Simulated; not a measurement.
In PBE (plane waves, PAW), VN in the cubic phase (P-43m; V on 4e, N on 4e) relaxes to a = 4.116 Å. V has 6 nearest neighbours from 2.03 Å (octahedral); N has 6 nearest neighbours from 2.03 Å (octahedral). Against the elements it lies at -0.98 eV/atom, with no fitted shifts.

Electronic character: metallic (no gap). The magnetic state found is non-magnetic (starting moments vanished).

The bulk modulus is 299 GPa.

The start of the workflow was typed in or built on a structure type; neither database checked (COD, Materials Project) lists it. It is not the phase usual at ambient conditions (space group No. 225). The PBE relaxation kept the symmetry of its start; whether a distortion lowers the energy is not shown. The workflow began spin-polarised and lost its moments. The references are the lowest solids computed at this level, not always the standard phases (solids in place of the gases).

Potentials: the earlier of the program's two PAW sets.
